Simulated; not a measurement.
An input (the run started spin-polarised, from site moments left out here, and ended ferromagnetic):

Input:
```yaml
crystal:
  lattice:
    - [2.4722489034, 0.0, 0.0]
    - [-1.2361244517, 2.1410303548, 0.0]
    - [0.0, 0.0, 8.0728090967]
  atoms:
    - { symbol: Co, position: [0.0, 0.0, 0.0] }
    - { symbol: Co, position: [0.0, 0.0, 0.5] }
    - { symbol: Co, position: [0.3333333333, 0.6666666667, 0.25] }
    - { symbol: Co, position: [0.6666666667, 0.3333333333, 0.75] }
kpoints:
  mp_grid: { grid: [19, 19, 5] }
  band_path:
    path:
      - [[0.0, 0.0, 0.0], [0.5, 0.0, 0.0], [0.3333333333, 0.3333333333, 0.0], [0.0, 0.0, 0.0], [0.0, 0.0, 0.5], [0.5, 0.0, 0.5], [0.3333333333, 0.3333333333, 0.5], [0.0, 0.0, 0.5]]  # Γ-M-K-Γ-A-L-H-A
      - [[0.5, 0.0, 0.5], [0.5, 0.0, 0.0]]  # L-M
      - [[0.3333333333, 0.3333333333, 0.5], [0.3333333333, 0.3333333333, 0.0]]  # H-K
    npoints: 12
hamiltonian:
  xc: r2scan
  pseudopotentials: { paw: { folder: ./paw }, kind: paw }
magnetization: { spin_polarized: true }
scf:
  n_extra_bands: 12
  convergence: { dr2_threshold: 0.0000000001 }
  occupations: { method: gaussian, width: 0.1 }
checkpoint: { write: metal.run }
output:
  forces: true
  stress: true
  eigenvalues: true
  cutoff_correction: 700 eV
  dos:
    e_range: [-15.0, 12.0]
    de: 0.05
    nscf_kmesh: { grid: [29, 29, 8] }
    projected: { site_lists: { cell: [Co] } }
```

**Question.** How many symmetry operations and irreducible k-points will the run report?

**Answer.** 24 operations, 120 of 1805 k-points.

**Question.** With a cutoff of 500 eV, how many plane waves at Γ?

**Answer.** 1091.

It took about 2.4 core-minutes (a rough figure) on shared server cores.

Space group P6_3/mmc (dhcp (α-La type)). The workflow started from a Materials Project entry (that database holds measured and hypothetical structures alike). Its sites differ from those of the usual phase in this space group: another stacking or structure type. The r²SCAN relaxation kept the symmetry of its start; its stability against distortions is not shown here. Spin order of the final state: ferromagnetic, chosen from 5 collinear starts compared on coarse meshes (ties went to the first, and starts can fall back to one state), not a proven ground state. Other orbital occupations within this spin state were not tried.

Potentials: the earlier of the program's two PAW sets. The files were generated under PBE; for other functionals the program regenerates the frozen cores, and for LDA and PBEsol the local potential too.

The program is a plane-wave DFT code.
